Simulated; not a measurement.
Ga₂Cu:
```
Ga2Cu
1.0
    2.85646     0.00000     0.00000
    0.00000     2.85646     0.00000
    0.00000     0.00000     5.85254
Ga Cu
2 1
Direct
  0.50000   0.50000   0.28378
  0.50000   0.50000   0.71622
  0.00000   0.00000   0.00000
```

Relaxed with PBE. Special points in fractions of this cell's reciprocal vectors: Γ (0.000, 0.000, 0.000); X (0.000, 0.500, 0.000); M (0.500, 0.500, 0.000); Z (0.000, 0.000, 0.500); R (0.000, 0.500, 0.500); A (0.500, 0.500, 0.500).

Problem. List the band energies nearest the Fermi level at these points for DFT-PBE with PAW potentials.

Solution. In eV from the Fermi level; about four levels below and three above (degenerate sets whole), none deeper than 8.9 eV; points with the same levels are listed once.

```json
[
 {"k": "Γ", "below": "-3.29 -3.29 -3.19 -2.97", "above": "6.11 6.42 6.42"},
 {"k": "X", "below": "-2.35 -2.24 -2.15 -0.85", "above": "2.03 10.21 10.29"},
 {"k": "M", "below": "-2.62 -2.06 -2.06 -1.80", "above": "1.19 2.26 2.53 2.53"},
 {"k": "Z", "below": "-3.30 -3.30 -2.97 -1.26", "above": "0.88 7.43 7.43"},
 {"k": "R", "below": "-3.38 -3.33 -3.18 -2.04", "above": "3.50 3.76 6.00 6.00"},
 {"k": "A", "below": "-2.62 -2.25 -1.11 -1.11", "above": "0.37 0.37 0.78"}
]
```

Space group P4/mmm. The workflow started from a Materials Project entry (that database holds measured and hypothetical structures alike); the Crystallography Open Database files this formula in space group No. 123, but the cells were not matched. Whether it is the stable phase at ambient conditions was not checked. The cell was relaxed with PBE under the symmetry of its start; whether a distortion lowers the energy is not shown. No spin polarisation was allowed. Spin–orbit coupling is left out wherever it is not named.

Potentials: the earlier of the program's two PAW sets.
